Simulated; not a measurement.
BaTiB₂O₆:
```
BaTiB2O6
1.0
    2.51929     1.45451     5.47231
   -2.51929     1.45451     5.47231
    0.00000    -2.90902     5.47231
Ba Ti B O
1 1 2 6
Cartesian
  0.00000   0.00000   0.00000
  0.00000   0.00000   8.20846
  0.00000   0.00000   3.83996
  0.00000   0.00000  12.57696
 -0.22614  -1.55854   9.36037
  0.22614   1.55854   7.05655
  1.46280   0.58342   9.36037
 -1.46280  -0.58342   7.05655
 -1.23666   0.97511   9.36037
  1.23666  -0.97511   7.05655
```

Relaxed with r²SCAN.

### Question
Give charges and volumes of the independent atoms from Bader basins, plane-wave PAW r²SCAN.

### Answer


```
atom  Bader charge (e)  Bader volume (Å³)
----  ----------------  -----------------
Ba1              +1.69               23.7
Ti2              +2.44                6.7
B3               +2.41                1.6
O5               -1.49               14.4
```

Space group R-3. The workflow started from a Materials Project entry (that database holds measured and hypothetical structures alike); the Crystallography Open Database files this formula in space group No. 148, but the cells were not matched. Its standing as an ambient phase is unchecked. The cell was relaxed with r²SCAN under the symmetry of its start; its stability against distortions is not shown here. The run is not spin-polarised. Scalar-relativistic: spin–orbit coupling is off unless named, which matters more the heavier the elements.

Potentials: the later of the program's two PAW sets.
